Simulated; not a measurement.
Starting cell, ZrO2 (polar-ZrO2 type, space group Pca2_1):

```
CELL_PARAMETERS angstrom
      5.32380     0.00000     0.00000
      0.00000     5.09807     0.00000
      0.00000     0.00000     5.12809
ATOMIC_POSITIONS crystal
  Zr 0.03061 0.26578 0.24988
  Zr 0.96939 0.73422 0.74988
  Zr 0.53061 0.73422 0.24988
  Zr 0.46939 0.26578 0.74988
  O  0.36449 0.06507 0.10466
  O  0.63551 0.93493 0.60466
  O  0.86449 0.93493 0.10466
  O  0.13551 0.06507 0.60466
  O  0.22603 0.53462 0.00146
  O  0.77397 0.46538 0.50146
  O  0.72603 0.46538 0.00146
  O  0.27397 0.53462 0.50146
```

The atoms are displaced by Q × the pattern below (from a DFPT mode at Γ, largest move 1; Q in Å), at fixed cell.

| atom | x | y | z |
|---|---|---|---|
| Zr1 | 0.065 | 0.043 | 0.023 |
| Zr2 | 0.065 | 0.043 | -0.023 |
| Zr3 | -0.065 | 0.043 | -0.023 |
| Zr4 | -0.065 | 0.043 | 0.023 |
| O5 | 0.972 | 0.151 | -0.181 |
| O6 | 0.972 | 0.151 | 0.181 |
| O7 | -0.972 | 0.151 | 0.181 |
| O8 | -0.972 | 0.151 | -0.181 |
| O9 | 0.189 | -0.397 | 0.035 |
| O10 | 0.189 | -0.397 | -0.035 |
| O11 | -0.189 | -0.397 | -0.035 |
| O12 | -0.189 | -0.397 | 0.035 |

All values below come from PBE (plane waves to 420 eV, PAW, scalar-relativistic). k mesh 5×5×5 (Γ-centred), Fermi-Dirac smearing 0.05 eV. Energies are smeared free energies. Compression counts positive. ZrO2 is run without spin polarisation. ZrO2 was relaxed with its symmetry unable to fall. The zero of ΔE is the undisplaced structure.

```
Q (Å)   −dE/dQ from forces (eV/Å)     P (GPa)  ΔE (meV/cell)
------  -------------------------  ----------  -------------
-0.180                     13.027        2.51           1149
-0.150                     10.720        1.73            793
-0.120                      8.491        1.10            505
-0.090                      6.320  (withheld)            283
-0.060                      4.191  (withheld)            125
-0.030                      2.089        0.06     (withheld)
0.000                       0.000        0.00              0
0.030                      -2.089        0.06     (withheld)
0.060                      -4.191  (withheld)            125
0.090                      -6.320  (withheld)            283
0.120                      -8.491        1.10            505
0.150                     -10.720        1.73            793
0.180                     -13.027        2.51           1149
```

Q: Some entries are withheld; supply them.

A: 
- -0.090, P (GPa): 0.61
- -0.060, P (GPa): 0.27
- -0.030, ΔE (meV/cell): 31
- 0.030, ΔE (meV/cell): 31
- 0.060, P (GPa): 0.27
- 0.090, P (GPa): 0.61

(A displaced cell: forces are minus the slopes of the energy, force constants its curvatures, and phonons follow from these.)
